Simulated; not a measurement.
## Bi2Se3: gradients before and after relaxing the atoms

Start: a Materials Project structure (computed, not necessarily an observed phase), atoms as given.

```cif
data_structure
_symmetry_space_group_name_H-M 'P 1'
_symmetry_Int_Tables_number 1
_cell_length_a 10.2655
_cell_length_b 10.2655
_cell_length_c 10.2655
_cell_angle_alpha 23.559
_cell_angle_beta 23.559
_cell_angle_gamma 23.559
_cell_volume 151.78
loop_
_atom_site_label
_atom_site_type_symbol
_atom_site_fract_x
_atom_site_fract_y
_atom_site_fract_z
_atom_site_occupancy
Bi1 Bi 0.39843 0.39843 0.39843 1
Bi2 Bi 0.60157 0.60157 0.60157 1
Se3 Se 0.00000 0.00000 0.00000 1
Se4 Se 0.21571 0.21571 0.21571 1
Se5 Se 0.78429 0.78429 0.78429 1
```

Atom numbers follow the list; atoms alike are taken as one site, whose name carries the number of the first.

Computed with an electronic-structure code: DFT, PBE, plane waves and PAW, scalar-relativistic, 420 eV cutoff, Γ-centred 8×8×8 k-points, Fermi–Dirac smearing 0.02 eV.

The largest force at the start is 0.071 eV/Å. Relaxing the ions at fixed cell moves them by 0.018 Å at most (atom 4, Se) and 0.013 Å rms. End positions:

```
CELL_PARAMETERS angstrom
2.09568 1.20994 9.97623
-2.09568 1.20994 9.97623
0.00000 -2.41989 9.97623
ATOMIC_POSITIONS crystal
Bi 0.39818 0.39818 0.39818
Bi 0.60182 0.60182 0.60182
Se 0.00000 0.00000 0.00000
Se 0.21632 0.21632 0.21632
Se 0.78368 0.78368 0.78368
```

```json
{"site": "Bi", "atom": "1", "moved (Å)": "0.008", "first shell before": "6 Se at 2.89–3.11 Å", "first shell after": "6 Se at 2.88–3.10 Å", "V_zz before (10²¹ V/m²)": "0.38", "η before": "0.00"}
{"site": "Se3", "atom": "3", "moved (Å)": "0.000", "first shell before": "6 Bi at 3.11 Å", "first shell after": "6 Bi at 3.10 Å", "V_zz before (10²¹ V/m²)": "7.29", "η before": "0.00"}
{"site": "Se4", "atom": "4", "moved (Å)": "0.018", "first shell before": "3 Bi at 2.89 Å", "first shell after": "3 Bi at 2.88 Å", "V_zz before (10²¹ V/m²)": "-2.66", "η before": "0.00"}
```

Problem. How do the gradients change?

Solution. 

| site | atom | V_zz after | η after | change of V_zz |
| --- | --- | --- | --- | --- |
| Bi | 1 | 0.36 | 0.00 | -0.02 |
| Se3 | 3 | 7.04 | 0.00 | -0.25 |
| Se4 | 4 | -3.13 | 0.00 | -0.47 |

The largest change of V_zz is on Se4, from -2.66 to -3.13. In per cent, |V_zz| changes by -4 to +18 on Se (all sites that start above 0.5).

Spin–orbit coupling is left out, which by the program's warning shifts gradients at and beside heavy atoms such as Bi by some per cent, and by up to a factor of two. With a gap of 0.4 eV on this mesh, small gradients can still move by 0.1 × 10²¹ V/m² or more as the k-mesh gets denser.

Run times: of two timed runs behind this (inputs of 5 atoms), the shorter took 5.9 s of wall time and the longer 10 s, on 4 threads of Intel Xeon 6975P-C (Granite Rapids). Launch command: `dft run input.yaml --threads 4 --pin off --max-ram 10240MiB --backend cpu --events-out ev --progress --plain --runs-dir out`. The hosts were shared, and the program was a development build.
